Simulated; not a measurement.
# Profile along the Hf–O line in BaHfO3 (cubic perovskite)

BaHfO$_{3}$ (cubic perovskite)

```xyz
5
Lattice="4.1211 0.0000 0.0000 0.0000 4.1211 0.0000 0.0000 0.0000 4.1211" Properties=species:S:1:pos:R:3 pbc="T T T"
Ba     2.0606     2.0606     2.0606
Hf     0.0000     0.0000     0.0000
O      0.0000     2.0606     0.0000
O      2.0606     0.0000     0.0000
O      0.0000     0.0000     2.0606
```

Fields along a shortest Hf–O line of a {100} plane (2.06 Å), from Hf to O, interpolated on the slice's grid (step about 0.1 Å). The numbers are results of LDA (plane waves to 420 eV, PAW, scalar-relativistic), not measurements. k mesh 8×8×8. Near the nuclei the fields are pseudised (PAW); where an atom keeps semicore shells as valence, they peak there. BaHfO3 is run without spin polarisation. BaHfO3 was relaxed with its symmetry unable to fall. Spin-orbit coupling is left out, though Hf is heavy. The relaxation of BaHfO3 began in P4mm and ended in this group.

| distance from Hf (Å) | valence electron density (e/Å³) | electron localisation function |
|---|---|---|
| 0.00 | 35.56 | x |
| 0.21 | 29.63 | x |
| 0.41 | 17.12 | 0.85 |
| 0.62 | 6.90 | 0.80 |
| 0.82 | 2.12 | 0.46 |
| 1.03 | 0.82 | 0.18 |
| 1.24 | 0.92 | 0.52 |
| 1.44 | 1.95 | 0.82 |
| 1.65 | 4.42 | 0.76 |
| 1.85 | 6.89 | x |
| 2.06 | 7.66 | x |

x: too close to a nucleus for the ELF to mean much.

Density on the Hf–O line (2.06 Å) at its density minimum, 1.1 Å from Hf: 0.76 e/Å³. ELF at that point: 0.2.
